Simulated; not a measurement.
W3N:
```xyz
4
Lattice="0.0000 3.0345 3.0345 3.0345 0.0000 3.0345 3.0345 3.0345 0.0000" Properties=species:S:1:pos:R:3 pbc="T T T"
N      0.0000     0.0000     0.0000
W      3.0345     3.0345     3.0345
W      1.5173     1.5173     1.5173
W      4.5518     4.5518     4.5518
```

Relaxed with PBEsol. Special points in fractions of this cell's reciprocal vectors: Γ (0.000, 0.000, 0.000); X (0.500, 0.000, 0.500); U (0.625, 0.250, 0.625); K (0.375, 0.375, 0.750); L (0.500, 0.500, 0.500); W (0.500, 0.250, 0.750).

### Question
List the band energies nearest the Fermi level at these points for the unnamed program at the PBEsol level (PAW).

### Answer
In eV from the Fermi level; about four levels below and three above (degenerate sets whole), none deeper than 8.9 eV; points with the same levels are listed once.

```csv
k,below,above
Γ,-4.89 -4.89 -1.93 -1.93 -1.93,1.34 1.34 1.34
X,-2.82 -2.82 -2.77 -1.08 -0.43,0.44 0.44 1.02
U,-1.73 -1.45 -0.31 -0.09,0.52 0.65 1.92
L,-1.21 -0.24 -0.24 -0.10,0.40 0.40 0.58
W,-2.59 -1.94 -1.17 -1.17,0.62 0.62 0.91
```

Space group Fm-3m. The cell is a constructed one: a structure type filled with these elements; neither database checked (COD, Materials Project) lists it. Its standing as an ambient phase is unchecked. The cell was relaxed with PBEsol under the symmetry of its start. At this level the phase is dynamically unstable (imaginary phonons). No spin polarisation was allowed. With an odd number of electrons in the cell and no spin polarisation, the count alone makes it a metal. Scalar-relativistic: spin–orbit coupling is off unless named, which matters more the heavier the elements.

Potentials: the earlier of the program's two PAW sets. The files were generated under PBE; for other functionals the program regenerates the frozen cores, and for LDA and PBEsol the local potential too.
